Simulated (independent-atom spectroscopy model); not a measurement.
Calculated for a thin film: kinematic factor at the mean atomic weight, Rutherford cross section in the laboratory frame with L'Ecuyer screening, area = atoms × cross section. Energy loss, isotope splitting and nuclear resonances are left out, resolution is ideal, and atoms about as light as the ion give no peak. Conditions: 2 MeV ⁴He ions, scattering angle 120°.

Question: Every element of the compound shows at least one peak. Which elements are present, and in what ratio?

| energy (keV) | relative intensity |
| --- | --- |
| 927 | 37.5 |
| 1300 | 24.1 |
| 1481 | 49.7 |
| 1555 | 30.2 |
| 1753 | 100.0 |

In this model the signal per atom, relative to the largest, is 0.0375 for the peak at 927, 0.121 for the peak at 1300, 0.249 for the peak at 1481, 0.302 for the peak at 1555, 1.00 for the peak at 1753.

Answer: Ca₂ZrTiSi₂O₁₀. Assignments: 927 O, 1300 Si, 1481 Ca, 1555 Ti, 1753 Zr. Intensity over signal per atom gives O 37.5/0.0375 ≈ 1000, Si 24.1/0.121 ≈ 200, Ca 49.7/0.249 ≈ 200, Ti 30.2/0.302 ≈ 100, Zr 100.0/1.00 ≈ 100, in the ratio 10 : 2 : 2 : 1 : 1.
